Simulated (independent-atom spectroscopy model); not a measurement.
Ir₂Pb₂O₇: photoelectron survey

Material: Ir₂Pb₂O₇, density 11.082 g/cm³ (from a DFT-relaxed cell). Peak areas are calculated for a homogeneous solid (computed cross sections, dipole angular factors, TPP-2M paths, tabulated binding energies of the elements, no chemical shifts). The TPP-2M gap parameter is set to 0, which shortens the paths if the solid is an insulator. Listed are full shells bound by more than 14 eV, with kinetic energy above 150 eV and area above 1 % of the strongest (a doublet is listed only if both partners pass the cuts on binding and kinetic energy, and then whole if its stronger partner passes 1 %); Auger lines and the 2s levels of N, O and F are left out, and shallow levels are bands in real solids.

Input settings:

```yaml
task: "xps"
elements: ["Ir", "Pb", "O"]
counts: [2, 2, 7]
density: 11.082   # g/cm^3
photon_energy: 1486.7   # eV
source_analyser_angle: 54.7   # deg
valence_electrons: 68
tpp_gap_parameter: 0.0   # eV
```

Conditions: photon energy 1486.7 eV, 54.7° between source and analyser.

Peaks as binding energy (eV) (assignment, relative intensity): 18.1 (Pb 5d5/2, 13.3), 20.7 (Pb 5d3/2, 9.4), 48.0 (Ir 5p3/2, 8.2), 60.8 (Ir 4f7/2, 63.5), 63.0 (Ir 5p1/2, 3.5), 63.8 (Ir 4f5/2, 49.9), 83.3 (Pb 5p3/2, 10.9), 95.2 (Ir 5s, 3.6), 106.4 (Pb 5p1/2, 4.2), 136.9 (Pb 4f7/2, 100.0), 141.7 (Pb 4f5/2, 78.4), 147.0 (Pb 5s, 4.3), 296.3 (Ir 4d5/2, 78.4), 311.9 (Ir 4d3/2, 53.4), 412.2 (Pb 4d5/2, 87.4), 434.3 (Pb 4d3/2, 58.5), 495.8 (Ir 4p3/2, 35.6), 532.0 (O 1s, 62.5), 577.8 (Ir 4p1/2, 12.7), 643.5 (Pb 4p3/2, 36.0), 691.1 (Ir 4s, 10.3), 761.9 (Pb 4p1/2, 10.7), 891.8 (Pb 4s, 8.8).

Task: How do the shares of the listed intensity compare with the atomic fractions?

Result: Pb: 52.5 % of the intensity, 18.2 % of the atoms; Ir: 39.7 % of the intensity, 18.2 % of the atoms; O: 7.8 % of the intensity, 63.6 % of the atoms. Subshell cross sections and mean free paths differ from peak to peak.
